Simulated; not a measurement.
MgSe:
```yaml
crystal:
  lattice:
    - [0.00000, 2.72473, 2.72473]
    - [2.72473, 0.00000, 2.72473]
    - [2.72473, 2.72473, 0.00000]
  atoms:
    - { symbol: Se, position: [0.00000, 0.00000, 0.00000] }
    - { symbol: Mg, position: [0.50000, 0.50000, 0.50000] }
```

Relaxed with PBEsol. Independent-particle spectrum: no excitons, no local fields, no scissors shift; 0.1 eV broadening; ε₁ of the summed bands alone.

Problem. Tabulate the dielectric function from PBEsol in a plane-wave PAW code.

Solution. 

```csv
E (eV),ε₁ xx,ε₂ xx
0.0,7.25,0.00
0.4,7.28,0.00
0.8,7.39,0.00
1.2,7.59,0.00
1.6,7.89,0.00
2.0,8.35,0.00
2.4,9.15,0.01
2.8,10.01,0.67
3.2,10.97,0.98
3.6,13.43,1.90
4.0,15.05,4.70
4.4,16.83,12.43
4.8,11.26,15.59
5.2,6.25,21.70
5.6,-3.28,11.22
6.0,0.01,8.05
6.4,1.38,9.72
6.8,-1.52,11.40
7.2,-3.76,9.73
7.6,-4.36,7.72
8.0,-4.98,5.22
8.4,-4.15,3.98
8.8,-3.47,3.26
9.2,-3.10,2.72
9.6,-2.66,2.38
10.0,-2.51,2.11
10.4,-2.42,1.69
10.8,-2.06,1.34
11.2,-1.79,1.22
11.6,-1.66,0.97
12.0,-1.45,0.85
```

Problem. From ε at 3.5 eV (xx: 12.58 + 1.29i), find n, k, the normal reflectivity and the absorption coefficient.

Solution. n = 3.55, k = 0.182, R = 32 %, α = 2kE/ħc = 65000 cm⁻¹.

With all bands, ε∞ without local fields is 7.30. DFPT, with local fields, gives 6.69.

Space group Fm-3m (rock salt). Symmetry was held in the PBEsol relaxation. Spin–orbit coupling is left out wherever it is not named.

Potentials: the later of the program's two PAW sets.
